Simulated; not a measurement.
A comparison from first-principles data. The current through a thin insulator falls as exp(−2kd), with k the slowest decay constant of states in the gap.

The yardstick is sapphire. The Fermi level is put at mid-gap. Of the planes computed for each crystal, the one with the slowest decay is listed. Wanted: the thickness for 4 decades of attenuation, and how many decades a 2.0 nm film gains over the reference.

Methods, by column: plane, in the cell as filed, gap, decay constant k, slowest state: r²SCAN, complex band structure, on cells taken as filed or relaxed beforehand.

Not checked to be the ambient phase: BaH2 (Pnma, oP12); SrBr2 (Pnma, oP12); CaH2 (Pnma, oP12); BaBr2 (Pnma, oP12). Cells under pressure at the level used (negative: too large): sapphire −7 GPa. Spin–orbit coupling is left out unless named; no shift is given for BaH2 (Pnma, oP12), SrBr2 (Pnma, oP12), BaBr2 (Pnma, oP12).

| crystal | plane, in the cell as filed | gap on the mesh (eV) | k at mid-gap (1/Å) | planes computed | slowest state |
|---|---|---|---|---|---|
| BaH2 (Pnma, oP12) | (010) | 3.35 | 0.382 | 1 | off Γ |
| SrBr2 (Pnma, oP12) | (100) | 5.16 | 0.356 | 1 | at Γ |
| sapphire (α-Al2O3), reference | (001) | 6.77 | 0.391 | 2 | at Γ |
| CaH2 (Pnma, oP12) | (110) | 3.51 | 0.401 | 1 | off Γ |
| BaBr2 (Pnma, oP12) | (001) | 4.81 | 0.347 | 1 | at Γ |

Definitions used: decades per nm = 2k × 10 Å/ln 10 = 8.686 k; thickness = 4/(decades per nm); extra decades of a 2.0 nm film = 2.0 × (row − reference).

### Question
Work out decades per nm, thickness and decades beyond the reference for SrBr2 (Pnma, oP12).

### Answer

1. decades per nm: 8.686 × 0.356 = 3.092
2. thickness: 4/3.092 = 1.29 nm
3. decades beyond the reference: 2.0 × (3.092 − 3.396) = −0.6

### Question
Rank all rows by decades per nm, highest first.

### Answer
The same steps for every row:

| crystal | decades per nm | thickness (nm) | decades beyond the reference |
|---|---|---|---|
| BaH2 (Pnma, oP12) | 3.318 | 1.21 | −0.2 |
| SrBr2 (Pnma, oP12) | 3.092 | 1.29 | −0.6 |
| sapphire (α-Al2O3), reference | 3.396 | 1.18 | 0.0 |
| CaH2 (Pnma, oP12) | 3.483 | 1.15 | 0.2 |
| BaBr2 (Pnma, oP12) | 3.014 | 1.33 | −0.8 |

In order of decades per nm, highest first: CaH2 (Pnma, oP12) (3.483 ± 0.21) ≈ sapphire (3.396 ± 0.20) ≈ BaH2 (Pnma, oP12) (3.318 ± 0.20) ≈ SrBr2 (Pnma, oP12) (3.092 ± 0.19) ≈ BaBr2 (Pnma, oP12) (3.014 ± 0.18). The ± follows from allowances picked for this note (decay constant k 6 %), carried to first order and added in quadrature; ≈ joins neighbours closer than their two ± added in quadrature. 0 of the 4 others clearly beat the reference on this figure.

The gaps are the functional's own, as a rule smaller than measured ones, and k shrinks with them; planes not computed could decay more slowly; interface matching and symmetry filtering by the electrodes are not included. Where several phases of a formula are at hand, those over 0.1 eV/atom above the lowest were not drawn (by r²SCAN where it compared them, else by the largest value; a layered or molecular lowest phase counts only with a dispersion term); other phases could lie lower still. Crystals of Pb, Bi, Tl or Hg, those whose gap spin–orbit coupling moves by over 0.3 eV, and those of Te, I or Sb with no such test at hand were not drawn. Rows were sampled with a lean to familiar crystals, related or not, whatever their agreement with measurement; tables with many equal figures were not kept. Limits of the draw: gap over 1 eV, no layered crystals, primitive or conventional cells alone; no unfamiliar magnets, and cubic perovskites only if shown or known to be stable. As a rule kept out of such tables: 4f compounds, open-shell compounds run without a Hubbard term, cells found unstable in the tests at hand, cells close to a higher symmetry, and runs set to a pressure or over 12 % in volume from the crystal's fullest run.
